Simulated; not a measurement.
A run. Input:

Input:
```yaml
crystal:
  lattice:
    - [4.5297771688, 0.0, 0.0]
    - [0.0, 4.5297771688, 0.0]
    - [0.0, 0.0, 3.1792055269]
  atoms:
    - { symbol: Ir, position: [0.5, 0.5, 0.5] }
    - { symbol: Ir, position: [0.0, 0.0, 0.0] }
    - { symbol: O, position: [0.6916032275, 0.6916032275, 0.0] }
    - { symbol: O, position: [0.3083967725, 0.3083967725, 0.0] }
    - { symbol: O, position: [0.8083967725, 0.1916032275, 0.5] }
    - { symbol: O, position: [0.1916032275, 0.8083967725, 0.5] }
kpoints:
  mp_grid: { grid: [9, 9, 13] }
basis: { xc_grid: 2 }
hamiltonian:
  xc: pbe
  pseudopotentials: { paw: { folder: ./paw }, kind: paw }
scf:
  occupations: { method: gaussian, width: 0.05 }
relax:
  f_tol: 0.01
  max_steps: 60
  cell: { stress_tol: 0.03 }
output: { eigenvalues: true }
```

Output (shortened):

```
Pseudopotential: Ir, paw, valence charge 17
Pseudopotential: O, paw, valence charge 6
Functional definition: PBE
Crystal: 6 atoms, lattice volume = 65.234 Å³
Basis set: ecut = 420 eV, 1251 PW (Γ), exchange–correlation on 64×64×48 points (8 copies of the dense FFT grid, shifted against one another)
Bands: 35, of which v1, the nominal top of the filled ones, is band 29 counted from 1 (28 counted from 0)
Symmetry: 16 space group operations
Space group: P42/mnm (ITA 136), of the structure as read, at distance tolerance 4.0e-5 Å
k-points: 105 of 1053
SCF iter   1: F=—  HF=-26138.474044 eV  |F-HF|=—  |Δ(HF+E_count)|=         —  Δρ=9.11e-2  dr2=1.95e0  ethr=3.10e-3  ⟨swp⟩=5.9  Hψ=13663  notcnv=0
preconditioner: auto → Kerker (q_TF=auto, 2.675 Å⁻¹)
SCF iter   2: F=—  HF=-26138.324069 eV  |F-HF|=—  |Δ(HF+E_count)|=   1.50e-1  Δρ=5.00e-2  dr2=6.08e-1  ethr=3.10e-3  ⟨swp⟩=2.0  Hψ=5007  notcnv=0  defer=34
SCF iter   3: F=—  HF=-26138.297868 eV  |F-HF|=—  |Δ(HF+E_count)|=   2.62e-2  Δρ=6.14e-3  dr2=2.39e-2  ethr=1.05e-3  ⟨swp⟩=2.8  Hψ=6272  notcnv=0  defer=116
SCF iter   4: F=—  HF=-26138.307588 eV  |F-HF|=—  |Δ(HF+E_count)|=   9.72e-3  Δρ=1.74e-3  dr2=3.16e-3  ethr=4.12e-5  ⟨swp⟩=2.8  Hψ=7097  notcnv=0  defer=115
SCF iter   5: F=—  HF=-26138.308948 eV  |F-HF|=—  |Δ(HF+E_count)|=   1.36e-3  Δρ=6.26e-4  dr2=2.66e-4  ethr=5.45e-6  ⟨swp⟩=2.0  Hψ=5702  notcnv=0  defer=115
SCF iter   6: F=—  HF=-26138.309113 eV  |F-HF|=—  |Δ(HF+E_count)|=   1.65e-4  Δρ=1.79e-4  dr2=2.58e-5  ethr=4.59e-7  ⟨swp⟩=2.0  Hψ=5377  notcnv=0  defer=115
SCF iter   7: F=—  HF=-26138.309029 eV  |F-HF|=—  |Δ(HF+E_count)|=   8.38e-5  Δρ=5.42e-5  dr2=1.90e-6  ethr=4.45e-8  ⟨swp⟩=2.0  Hψ=5483  notcnv=0  defer=115
SCF iter   8: F=-26138.309031 eV  HF=-26138.309031 eV  |F-HF|=7.82e-8  |Δ(HF+E_count)|=   1.94e-6  Δρ=1.15e-5  dr2=5.46e-8  ethr=1.72e-10  ⟨swp⟩=8.4  Hψ=17160  notcnv=0
SCF 1 converged in 8 iterations: F = -26138.309031 eV  dr2 = 5.46e-8
relax step   1: F+E_penalty+E_count = -26138.30903085 eV  Δ(F+E_penalty+E_count) = +0.000e0 eV  max|allowed force component| = 1.430e-2 eV/Å  Δτ_max = 0.0000 Å  P = -0.004 GPa  Ω = 65.234 Å³  (8 SCF iters, dr2 threshold 1.00e-7 eV, accepted)
Crystal: 6 atoms, lattice volume = 65.224 Å³
iter 1 solved again at ethr=2.52e-8 eV; its pass at ethr=3.10e-3 eV (dr2=1.46e-5 eV) is discarded
SCF iter   1: F=—  HF=-26138.309223 eV  |F-HF|=—  |Δ(HF+E_count)|=         —  Δρ=3.35e-4  dr2=2.55e-5  ethr=2.52e-8  ⟨swp⟩=3.0  Hψ=17351  notcnv=0
preconditioner: auto → LDOS
SCF iter   2: F=—  HF=-26138.309115 eV  |F-HF|=—  |Δ(HF+E_count)|=   1.08e-4  Δρ=1.54e-4  dr2=8.73e-6  ethr=2.52e-8  ⟨swp⟩=2.0  Hψ=6719  notcnv=0
SCF iter   3: F=—  HF=-26138.309111 eV  |F-HF|=—  |Δ(HF+E_count)|=   3.40e-6  Δρ=2.42e-5  dr2=1.58e-7  ethr=1.51e-8  ⟨swp⟩=2.0  Hψ=6206  notcnv=0
SCF iter   4: F=-26138.309111 eV  HF=-26138.309111 eV  |F-HF|=1.18e-8  |Δ(HF+E_count)|=   1.07e-8  Δρ=5.79e-6  dr2=1.65e-8  ethr=3.02e-11  ⟨swp⟩=5.2  Hψ=13315  notcnv=0
SCF 2 converged in 4 iterations: F = -26138.309111 eV  dr2 = 1.65e-8
relax step   2: F+E_penalty+E_count = -26138.30911114 eV  Δ(F+E_penalty+E_count) = -8.029e-5 eV  max|allowed force component| = 1.997e-3 eV/Å  Δτ_max = 0.0011 Å  P = -0.013 GPa  Ω = 65.224 Å³  energy of the carried Pulay correction = +2.894e-5 eV  (4 SCF …
Crystal: 6 atoms, lattice volume = 65.224 Å³
iter 1 solved again at ethr=6.97e-10 eV; its pass at ethr=3.10e-3 eV (dr2=4.04e-7 eV) is discarded
SCF iter   1: F=—  HF=-26138.309223 eV  |F-HF|=—  |Δ(HF+E_count)|=         —  Δρ=6.51e-5  dr2=1.08e-6  ethr=6.97e-10  ⟨swp⟩=3.0  Hψ=17066  notcnv=0
preconditioner: auto → LDOS
SCF iter   2: F=—  HF=-26138.309115 eV  |F-HF|=—  |Δ(HF+E_count)|=   1.07e-4  Δρ=2.81e-5  dr2=3.48e-7  ethr=6.97e-10  ⟨swp⟩=2.0  Hψ=6725  notcnv=0
SCF iter   3: F=-26138.309115 eV  HF=-26138.309115 eV  |F-HF|=4.29e-9  |Δ(HF+E_count)|=   1.39e-7  Δρ=4.74e-6  dr2=8.08e-9  ethr=4.77e-11  ⟨swp⟩=3.0  Hψ=16173  notcnv=0
SCF 3 converged in 3 iterations: F = -26138.309115 eV  dr2 = 8.08e-9
relax step   3: F+E_penalty+E_count = -26138.30911529 eV  Δ(F+E_penalty+E_count) = -4.148e-6 eV  max|allowed force component| = 1.177e-4 eV/Å  Δτ_max = 0.0001 Å  P = +0.005 GPa  Ω = 65.224 Å³  energy of the carried Pulay correction = +2.688e-5 eV  (3 SCF …
Crystal: 6 atoms, lattice volume = 65.224 Å³
iter 1 solved again at ethr=5.10e-8 eV; its pass at ethr=3.10e-3 eV (dr2=2.96e-5 eV) is discarded
SCF iter   1: F=—  HF=-26138.309205 eV  |F-HF|=—  |Δ(HF+E_count)|=         —  Δρ=7.65e-6  dr2=1.09e-8  ethr=5.10e-8  ⟨swp⟩=3.9  Hψ=24057  notcnv=0
preconditioner: auto → LDOS
SCF iter   2: F=—  HF=-26138.309097 eV  |F-HF|=—  |Δ(HF+E_count)|=   1.07e-4  Δρ=3.84e-6  dr2=5.13e-9  ethr=1.88e-11  ⟨swp⟩=3.2  Hψ=8255  notcnv=0
SCF iter   3: F=—  HF=-26138.309097 eV  |F-HF|=—  |Δ(HF+E_count)|=   1.72e-9  Δρ=6.69e-7  dr2=1.05e-10  ethr=8.85e-12  ⟨swp⟩=2.5  Hψ=6335  notcnv=0
SCF iter   4: F=-26138.309097 eV  HF=-26138.309097 eV  |F-HF|=2.55e-11  |Δ(HF+E_count)|=  8.73e-11  Δρ=1.28e-7  dr2=5.59e-12  ethr=1.00e-12  ⟨swp⟩=6.8  Hψ=17644  notcnv=0
SCF 4 converged in 4 iterations: F = -26138.309097 eV  dr2 = 5.59e-12
relax step   4: F+E_penalty+E_count = -26138.30909727 eV  Δ(F+E_penalty+E_count) = +1.802e-5 eV  max|allowed force component| = 1.165e-4 eV/Å  Δτ_max = 0.0000 Å  P = +0.004 GPa  Ω = 65.224 Å³  stress off target by 8.54e-3 GPa  SCF on the basis re-selected at …
basis re-selected at this cell: Δ(F+E_penalty+E_count) = +1.802e-5 eV, ΔP = -0.001 GPa vs the last step
the relaxation is at rest under the 16 symmetry operations that the run kept from its start: a minimum is not shown …
SCF converged after 4 iterations
Stability not checked: this state was not tested for a lower state beside it, because too few of the mixer's solves of this state at the end of the SCF gave a …
Free energy (F): -26138.309097 eV
Harris-Foulkes:  -26138.309097 eV  (|F-HF|=2.55e-11)
Internal energy: -26138.304639 eV  (E = F + TS)
E sigma→0 (E₀):  -26138.306868 eV
Entropy (-TS):   -0.004458 eV (-0.743 meV/atom)
Fermi energy:    14.022388 eV
--- Per-component energies (eV) ---
  E_band       = -478.988844
  E_kinetic    = 1745.280530
  E_local      = -4564.560284  (includes V_loc(G=0)·N_el)
  E_nonlocal   = 591.302107
  E_hartree    = 1675.570060
  E_xc         = -740.561811
  E_vxc        = -870.547285  (∫ρ·V_xc dr)
  E_paw        = -19179.637798  (= ΣΔE_a)
  E_vpaw       = -731.608162  (= ΣTr[D̂ρ^β])
  E_aug_tail   = 0.004140  (compensation charges beyond the density's cutoff)
  E_ewald      = -5665.701584
  E_smearing   = -0.004458  (= −TS)
  E_closure    = 0.000000  (closes the sum)
  Σ components = -26138.309097   (vs F -26138.309097, Δ=0.00e0)
  [band-id]    e_kinetic+e_local+e_nonlocal+2·e_hartree+e_vxc+e_vpaw+e_augmentation_tail = -478.988833   (vs E_band -478.988844, Δ=1.04e-5)
--- Forces (eV/Å), atoms counted from 1 ---
  atom   1  Ir     0.00000000     0.00000000     0.00000000
  atom   2  Ir     0.00000000     0.00000000     0.00000000
  atom   3  O      0.00011655     0.00011655     0.00000000
  atom   4  O     -0.00011655    -0.00011655     0.00000000
  atom   5  O     -0.00011655     0.00011655     0.00000000
  atom   6  O      0.00011655    -0.00011655     0.00000000
  max |Σ_I F_I| component: 5.20e-18 eV/Å
--- Stress (GPa, compression-positive) ---
        0.008538       0.000000       0.000000
        0.000000       0.008538       0.000000
        0.000000       0.000000      -0.006390
  P = ⅓ Tr σ = 0.0036 GPa (0.036 kbar)
--- Band table (eV; the first three rows and the last of 105) ---
  k-point 0: bands = ["-79.3674", "-79.3661", "-36.2866", "-36.2866", "-36.1874", "-36.1722", "-36.0216", "-36.0216", "-7.0291", "-5.8594", "-4.8123", "-4.8123", "4.3682", "4.6216", "6.1994", "6.1994", "6.3330", "8.9507", "9.2153", "9.2153", "10.4740", …
  k-point 1: bands = ["-79.3673", "-79.3660", "-36.2861", "-36.2861", "-36.1931", "-36.1783", "-36.0208", "-36.0208", "-6.9737", "-5.8285", "-4.8443", "-4.8443", "4.4487", "4.6804", "6.2404", "6.2404", "6.3930", "8.7127", "9.2697", "9.2697", "10.0783", …
  k-point 2: bands = ["-79.3668", "-79.3656", "-36.2849", "-36.2849", "-36.2086", "-36.1952", "-36.0187", "-36.0187", "-6.8146", "-5.7458", "-4.9317", "-4.9317", "4.6834", "4.8476", "6.3589", "6.3589", "6.5718", "8.1513", "9.3613", "9.4098", "9.4098", …
  k-point 104: bands = ["-79.3643", "-79.3643", "-36.2848", "-36.2800", "-36.2792", "-36.2744", "-36.0086", "-36.0086", "-5.5877", "-5.5401", "-5.4298", "-5.3818", "5.8395", "5.9074", "6.2469", "6.3488", "6.7591", "6.9912", "8.4419", "8.4444", "9.7356", …
--- Relaxed structure (3 steps of the walk, 3 accepted, 1 SCFs on fresh bases) ---
  F+E_penalty+E_count = -26138.30909727 eV   max|allowed force component| = 1.165e-4 eV/Å   (the final SCF, on the basis selected at the relaxed cell)
  cell:  # Å, volume = 65.2244 Å³
    - [4.528340410139832, 0.0, 0.0]
    - [0.0, 4.528340410139832, 0.0]
    - [0.0, 0.0, 3.180765585492059]
  atoms:
    - { symbol: Ir, position: [0.5000000000000001, 0.5000000000000001, 0.5000000000000001] }
    - { symbol: Ir, position: [0.0, 0.0, 0.0] }
    - { symbol: O, position: [0.6914374692491255, 0.6914374692491255, 0.0] }
    - { symbol: O, position: [0.3085625307508746, 0.3085625307508746, 0.0] }
    - { symbol: O, position: [0.8085625307508747, 0.1914374692491255, 0.5000000000000001] }
    - { symbol: O, position: [0.1914374692491255, 0.8085625307508747, 0.5000000000000001] }
```

Cost: about 27 core-seconds (a rough figure) on shared cores.

Space group P4_2/mnm (rutile). Symmetry was held in the PBE relaxation. The run is not spin-polarised. Spin–orbit coupling is left out wherever it is not named.

Potentials: the earlier of the program's two PAW sets.

The program is a plane-wave DFT code.
